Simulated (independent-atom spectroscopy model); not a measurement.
Simulated for a thin foil from relativistic binary-encounter-Bethe cross sections with tabulated yields, Coster-Kronig feeding and branching; no absorption or detector response. Only a fixed set of main lines is modelled (Kα, Kβ; from Sc Lℓ, Lη, Lα, Lβ1-4,6,15, Lγ1-3; from Gd Mα and Mβ, which are rough), and Siegbahn partners within 80 eV are merged at their weighted mean. Lines under 0.5 % are left out. Conditions: 200 keV beam, spectrum up to 40 keV.

Problem. Every element of the compound shows at least one peak. Which elements are present, and in what ratio?

```tsv
energy (keV)	relative intensity
0.556	1.2
0.637	8.7
0.648	2.7
0.720	0.53
1.254	20.6
1.582	69.6
1.633	19.3
2.307	100.0
2.464	6.2
5.895	13.8
6.490	1.8
6.753	1.7
7.650	38.8
8.607	3.2
8.709	16.8
8.847	4.2
9.048	6.7
10.144	3.0
10.490	1.9
```

In this model the signal per atom, relative to the largest, is 0.596 for the peak at 5.895, 0.444 for the peak at 1.254, 1.00 for the peak at 1.582, 0.539 for the peak at 2.307.

Solution. Lu₃Mg₂MnS₈. Assignments: 0.556 Mn Lℓ, 0.637 Mn Lα1,2, 0.648 Mn Lβ1, 0.720 Mn Lβ3,4, 1.254 Mg Kα1,2, 1.582 Lu Mα1,2, 1.633 Lu Mβ, 2.307 S Kα1,2, 2.464 S Kβ1,3, 5.895 Mn Kα1,2, 6.490 Mn Kβ1,3, 6.753 Lu Lℓ, 7.650 Lu Lα1,2, 8.607 Lu Lβ4, 8.709 Lu Lβ1, 8.847 Lu Lβ3, 9.048 Lu Lβ2,15, 10.144 Lu Lγ1, 10.490 Lu Lγ2,3. Intensity over signal per atom gives Mn 13.8/0.596 ≈ 23, Mg 20.6/0.444 ≈ 46, Lu 69.6/1.00 ≈ 70, S 100.0/0.539 ≈ 190, in the ratio 1 : 2 : 3 : 8.
